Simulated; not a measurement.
Input:

Input:
```yaml
crystal:
  lattice:
    - [3.6399997966, 0.0, 0.0]
    - [-1.8199998983, 3.1523322936, 0.0]
    - [0.0, 0.0, 5.78032]
  atoms:
    - { symbol: Gd, position: [0.3333333333, 0.6666666667, 0.75], spin: 7.0 }
    - { symbol: Gd, position: [0.6666666667, 0.3333333333, 0.25], spin: 7.0 }
kpoints:
  mp_grid: { grid: [10, 10, 6] }
basis: { xc_grid: 2 }
hamiltonian:
  xc: lda
  pseudopotentials: { kind: paw }
magnetization: { spin_polarized: true }
scf:
  occupations: { method: gaussian, width: 0.1 }
relax:
  f_tol: 0.02
  max_steps: 150
  cell: {}
output: { eigenvalues: true, populations: true }
```

Output (shortened):

```
Gd: projections on atomic orbitals take those of the free atom [Kr 4d10] 4f7 5s2 5p6 5d1 6s2, of charge +0.00 (hamiltonian.pseudopotentials.projection_atoms) …
Pseudopotential: Gd, paw, valence charge 18
Functional definition: SPW92
Crystal: 2 atoms, lattice volume = 66.326 Å³
Basis set: ecut = 420 eV, 1291 PW (Γ), exchange–correlation on 50×50×80 points (8 copies of the dense FFT grid, shifted against one another)
Bands: 30, of which v1, the nominal top of the filled ones, is band 18 counted from 1 (17 counted from 0)
Symmetry: 24 space group operations
Space group: P63/mmc (ITA 194), of the structure as read, at distance tolerance 4.0e-5 Å
k-points: 56 of 600
Starting moments: Σ|m| = 14 μB on 2 of 2 sites
Mixer restart at iter 1: flushing history
spin=Collinear: Kerker preconditioning applied to the charge; magnetization (m = ρ↑ − ρ↓) channel mixes plain (no charge-response kernel on spin).
SCF 1 converged in 10 iterations: F = -18253.559960 eV  dr2 = 8.67e-9
relax step   1: F+E_penalty+E_count = -18253.55996027 eV  Δ(F+E_penalty+E_count) = +0.000e0 eV  max|allowed force component| = 6.939e-18 eV/Å  Δτ_max = 0.0000 Å  P = -3.852 GPa  Ω = 66.326 Å³  (10 SCF iters, dr2 threshold 1.00e-7 eV, accepted)
Crystal: 2 atoms, lattice volume = 60.014 Å³
Basis set: ecut = 420 eV, 1141 PW (Γ), exchange–correlation on 50×50×80 points (8 copies of the dense FFT grid, shifted against one another)
Starting moments: Σ|m| = 14 μB on 2 of 2 sites; this step starts from the density that it was given
spin=Collinear: Kerker preconditioning applied to the charge; magnetization (m = ρ↑ − ρ↓) channel mixes plain (no charge-response kernel on spin).
SCF 2 converged in 9 iterations: F = -18253.658879 eV  dr2 = 6.77e-9
relax step   2: F+E_penalty+E_count = -18253.65887883 eV  Δ(F+E_penalty+E_count) = -9.892e-2 eV  max|allowed force component| = 4.626e-18 eV/Å  Δτ_max = 0.0000 Å  P = -0.825 GPa  Ω = 60.014 Å³  energy of the carried Pulay correction = +1.651e-3 eV  (9 SCF …
Crystal: 2 atoms, lattice volume = 58.469 Å³
Basis set: ecut = 420 eV, 1117 PW (Γ), exchange–correlation on 50×50×80 points (8 copies of the dense FFT grid, shifted against one another)
spin=Collinear: Kerker preconditioning applied to the charge; magnetization (m = ρ↑ − ρ↓) channel mixes plain (no charge-response kernel on spin).
SCF 3 converged in 8 iterations: F = -18253.662955 eV  dr2 = 1.34e-9
relax step   3: F+E_penalty+E_count = -18253.66295517 eV  Δ(F+E_penalty+E_count) = -4.076e-3 eV  max|allowed force component| = 3.585e-17 eV/Å  Δτ_max = 0.0000 Å  P = +0.164 GPa  Ω = 58.469 Å³  energy of the carried Pulay correction = +2.082e-3 eV  (8 SCF …
Crystal: 2 atoms, lattice volume = 58.711 Å³
spin=Collinear: Kerker preconditioning applied to the charge; magnetization (m = ρ↑ − ρ↓) channel mixes plain (no charge-response kernel on spin).
SCF 4 converged in 7 iterations: F = -18253.663015 eV  dr2 = 2.68e-9
relax step   4: F+E_penalty+E_count = -18253.66301518 eV  Δ(F+E_penalty+E_count) = -6.001e-5 eV  max|allowed force component| = 3.816e-17 eV/Å  Δτ_max = 0.0000 Å  P = +0.001 GPa  Ω = 58.711 Å³  energy of the carried Pulay correction = +2.014e-3 eV  (7 SCF …
Crystal: 2 atoms, lattice volume = 58.711 Å³
Basis set: ecut = 420 eV, 1117 PW (Γ), exchange–correlation on 48×48×80 points (8 copies of the dense FFT grid, shifted against one another)
spin=Collinear: Kerker preconditioning applied to the charge; magnetization (m = ρ↑ − ρ↓) channel mixes plain (no charge-response kernel on spin).
SCF 5 converged in 9 iterations: F = -18253.661457 eV  dr2 = 2.08e-12
relax step   5: F+E_penalty+E_count = -18253.66145668 eV  Δ(F+E_penalty+E_count) = +1.559e-3 eV  max|allowed force component| = 3.759e-17 eV/Å  Δτ_max = 0.0000 Å  P = -0.015 GPa  Ω = 58.711 Å³  stress off target by 2.18e-2 GPa  SCF on the basis re-selected at …
the relaxation's final electronic state is not compared with the one that a single-point calculation of its input finds at the relaxed geometry …
WARN: an SCF from antiferromagnetic starting moments (-7.00, 7.00 Bohr magnetons, atom by atom) was not made, by what the run has read of turns of its moments …
SCF converged after 9 iterations
Magnetization: 14.8888 μB (25.4444 up, 10.5556 down)
Absolute magnetization: 14.8888 μB (∫|ρ↑−ρ↓|, with the PAW one-centre terms)
Spin contamination: 0.0132 ħ² per cell (⟨S²⟩ above its minimum at these occupations)
Per-site moments (μB) at R_I (Å): [(7.227531377531769, 1.4198729987431593), (7.227531377531768, 1.4198729987431593)]
Free energy (F): -18253.661457 eV
Harris-Foulkes:  -18253.661457 eV  (|F-HF|=3.64e-12)
Internal energy: -18253.641299 eV  (E = F + TS)
E sigma→0 (E₀):  -18253.651378 eV
Entropy (-TS):   -0.020157 eV (-10.079 meV/atom)
Fermi energy:    13.671975 eV
--- Per-component energies (eV) ---
  E_band       = -2.734407
  E_kinetic    = 809.211700
  E_local      = -3991.322087  (includes V_loc(G=0)·N_el)
  E_nonlocal   = 595.083078
  E_hartree    = 1654.918289
  E_xc         = -462.851636
  E_vxc        = -505.305086  (∫ρ·V_xc dr)
  E_paw        = -12493.395307  (= ΣΔE_a)
  E_vpaw       = -220.238475  (= ΣTr[D̂ρ^β])
  E_aug_tail   = 0.000000  (compensation charges beyond the density's cutoff)
  E_ewald      = -4367.843403
  E_core_change = 2.558066  (= ΣΔE_core)
  E_smearing   = -0.020157  (= −TS)
  E_closure    =  0.000000  (closes the sum)
  Σ components = -18253.661457   (vs F -18253.661457, Δ=0.00e0)
--- Forces (eV/Å), atoms counted from 1 ---
  atom   1  Gd     0.00000000     0.00000000     0.00000000
  atom   2  Gd     0.00000000     0.00000000     0.00000000
  max |Σ_I F_I| component: 1.16e-18 eV/Å
--- Stress (GPa, compression-positive) ---
       -0.021823       0.000000       0.000000
        0.000000      -0.021823       0.000000
        0.000000       0.000000      -0.001348
  P = ⅓ Tr σ = -0.0150 GPa (-0.150 kbar)
--- Band table (eV; the first three rows and the last of 112) ---
  k-point 0 ↑: bands = ["-31.2068", "-31.0925", "-9.2104", "-8.3145", "-8.3145", "-8.1667", "-8.1667", "-8.1400", "8.5759", "9.2345", "9.2387", "9.2510", "9.3179", "9.3179", "9.3290", "9.3290", "9.3503", "9.3503", "9.3662", "9.4105", "9.4105", "9.4459", …
  k-point 1 ↑: bands = ["-31.1992", "-31.1002", "-9.1447", "-8.3047", "-8.3047", "-8.2187", "-8.1767", "-8.1767", "8.8000", "9.2194", "9.2434", "9.2624", "9.2978", "9.2978", "9.3330", "9.3330", "9.3581", "9.3581", "9.3610", "9.4223", "9.4223", "9.4464", …
  k-point 2 ↑: bands = ["-31.1785", "-31.1213", "-8.9614", "-8.4280", "-8.2779", "-8.2779", "-8.2040", "-8.2040", "9.2065", "9.2271", "9.2863", "9.2863", "9.2920", "9.3067", "9.3067", "9.3456", "9.3940", "9.3940", "9.4183", "9.4318", "9.4318", "9.4476", …
  k-point 55 ↓: bands = ["-28.0765", "-28.0765", "-6.8224", "-6.8224", "-6.4952", "-6.4952", "-6.0079", "-6.0079", "13.1445", "13.1445", "13.6925", "13.6925", "14.1445", "14.1445", "14.2044", "14.2044", "14.2423", "14.2423", "14.3518", "14.3518", "14.4459", …
--- Relaxed structure (4 steps of the walk, 4 accepted, 1 SCFs on fresh bases) ---
  F+E_penalty+E_count = -18253.66145668 eV   max|allowed force component| = 3.759e-17 eV/Å   (the final SCF, on the basis selected at the relaxed cell)
  cell:  # Å, volume = 58.7108 Å³
    - [3.4834350711208737, 0.0, 0.0]
    - [-1.7417175355604368, 3.0167432640243295, 0.0]
    - [0.0, 0.0, 5.586910323819223]
  atoms:
    - { symbol: Gd, position: [0.3333333333333333, 0.6666666666666666, 0.75] }
    - { symbol: Gd, position: [0.6666666666666666, 0.3333333333333333, 0.25] }
--- Löwdin populations: 2 sites ---
  site symbol       q [e]    m [muB]
     0     Gd     17.9777     7.4419
     1     Gd     17.9777     7.4419
  spilling = 0.001241 (of n_electrons = 36.000000)
```

Cost: around 60 core-seconds (rough) on shared cores.

Space group P6_3/mmc (hcp (Mg type)). The cell was relaxed with LDA under the symmetry of its start, which the ferromagnetic order keeps. The relaxation shown is ferromagnetic. Of 5 collinear orders compared afterwards at the relaxed cell, an antiferromagnetic one came out lowest in LDA, so the state shown is not the lowest at this level; the antiferromagnetic one is not a proven ground state either. Textbook magnetic order: ferromagnetic. The 4f shell is in the valence, and the state reached may lie above the lowest one. No Hubbard U is applied. Spin–orbit coupling is left out wherever it is not named.

Potentials: the later of the program's two PAW sets.

The program is a plane-wave DFT code.
